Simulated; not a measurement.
# Ti3Te3Mo2: a first pass over candidate cells

Computed with DFT PBE, scalar-relativistic, plane waves, PAW. No spin polarisation. Energies are free energies per atom, good to about 0.1 eV/atom between metallic cells, end volumes are rough, and groups of ends are read at 0.1 Å.

The candidates are structure types from databases with the species swapped and random cells on Wyckoff sites, with guessed sizes.

```
 #               made from                            sites  V start (Å³/atom)
 1   Zr2Pd3Rh3 cell (Pmmm)  Ti 2t, 1g; Te 1e, 1d, 1b; Mo 2q               24.7
 2    Cr3Si2Mo3 cell (R32)              Ti 9d; Te 9e; Mo 6c               20.4
 3  Ti3In3Rh2 cell (P-62m)              Ti 3g; Te 3f; Mo 2c               22.0
 4   random sites (P6/mmm)              Ti 3g; Te 3f; Mo 2d               22.5
 5     V3Cr3Si2 cell (R32)              Ti 9e; Te 9d; Mo 6c               20.4
 6   Li3Ag3Ge2 cell (Pmmm)  Ti 1d, 1e, 1g; Te 2t, 1b; Mo 2q               22.4
 7   random sites (P4/mmm)      Ti 2f, 1d; Te 2g, 1c; Mo 2h               23.5
 8   random sites (P4/mmm)      Ti 1c, 2h; Te 2e, 1a; Mo 2g               24.4
 9    random sites (Pm-3m)          Ti 3d; Te 3c; Mo 1b, 1a               21.9
10     random sites (R-3m)          Ti 9d; Te 3a, 6c; Mo 6c               25.2
11   random sites (I4/mmm)      Ti 4e, 2b; Te 4c, 2a; Mo 4d               25.8
12   random sites (I4/mmm)      Ti 4c, 2b; Te 2a, 4d; Mo 4e               24.8
13   Tb2In3Sn3 cell (Pmmm)  Ti 2t, 1e; Te 1g, 1b, 1d; Mo 2q               22.0
14    random sites (Pm-3m)          Ti 3c; Te 3d; Mo 1a, 1b               26.0
15     random sites (R-3m)          Ti 9e; Te 6c, 3b; Mo 6c               24.1
16  Mn3Fe3Ge2 cell (P-6m2)          Ti 3k; Te 3j; Mo 1b, 1e               19.7
17     random sites (R-3m)          Ti 6c, 3b; Te 9d; Mo 6c               27.6
18     random sites (P4mm)      Ti 2c, 1a; Te 2c, 1a; Mo 2c               25.3
19   Zr2Zn3Ga3 cell (Pmmm)  Ti 1b, 1g, 1e; Te 2t, 1d; Mo 2q               22.5
20   random sites (P6/mmm)              Ti 3f; Te 3g; Mo 2e               27.9
21    Y2In3Sn3 cell (Pmmm)  Ti 1e, 1d, 1b; Te 2t, 1g; Mo 2q               22.6
```

Task: Which candidates end lowest after the short relaxation, and how do the others rank?

Result: The lowest end has space group P-62m (No. 189) and 21.0 Å³/atom; only candidate 3 reaches it. The lowest start before relaxing, candidate 5, ends close behind. 3 other ends lie within 0.1 eV/atom of it, so the top isn't resolved yet.

```csv
#,E start (eV/atom),E end (eV/atom),end group,V end (Å³/atom),finished,same end as
3,0.23,0.00,P-62m,21.0,yes,-
19,0.45,0.03,Pmmm,18.4,yes,-
21,0.52,0.03,Pmmm,18.5,yes,19
6,0.49,0.03,Pmmm,18.5,yes,19
2,0.20,0.07,R32,18.8,yes,-
5,0.19,0.07,R32,18.9,yes,2
13,0.52,0.09,Pmmm,18.4,yes,-
1,0.76,0.09,Pmmm,18.4,yes,13
16,0.51,0.10,P-6m2,20.4,yes,-
12,0.76,0.41,I4/mmm,21.9,yes,-
14,0.69,0.44,Pm-3m,21.2,yes,-
9,0.45,0.44,Pm-3m,21.2,yes,14
10,1.48,0.49,R-3m,19.4,stopped early,-
20,1.03,0.57,P6/mmm,20.8,yes,-
18,2.78,0.58,P4mm,25.5,stopped early,-
8,1.01,0.64,P4/mmm,22.9,yes,-
11,1.45,0.76,I4/mmm,21.9,yes,-
15,7.13,0.84,R-3m,28.6,stopped early,-
17,3.17,1.06,R-3m,31.1,yes,-
4,2.76,1.07,P6/mmm,37.5,yes,-
7,1.65,1.25,P4/mmm,27.9,yes,-
```

Energies count from the lowest end; groups are read at 0.1 Å. Cells stopped early, at the step cap or the time limit, are upper bounds. Ends are matched loosely, so a merged end can be a slightly distorted copy, and ends listed apart can be strained forms of one structure.

Spin–orbit coupling, which can matter for Te, is left out. The runs shown took about 34 CPU minutes on Intel(R) Xeon(R) Platinum 8259CL CPU @ 2.50GHz (Skylake/Cascade Lake), a shared host. Some structure types and database cells were kept out of the candidates from the start, so a known form may be missing.
